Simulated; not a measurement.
Question: F in space group C2/c (No. 15; F on 8f) is relaxed with plane-wave PAW PBE+D3(BJ). What lattice parameters of the conventional cell result?

Answer: a = 5.685 Å, b = 3.613 Å, c = 6.763 Å, β = 92.9°.

Question: Give the free coordinates with the occupied sites.

Answer: In one choice of origin and axes:

| atom | site | symmetry | x | y | z |
|---|---|---|---|---|---|
| F | 8f | 1 | 0.2525 | 0.3379 | 0.0938 |

Question: Is it a metal or does it have a gap at this level?

Answer: A gap of 3.05 eV, direct.

The PBE+D3(BJ) relaxation kept the symmetry of its start. The substance is a gas or liquid at ambient conditions; this is its low-temperature solid.

Potentials: the later of the program's two PAW sets.
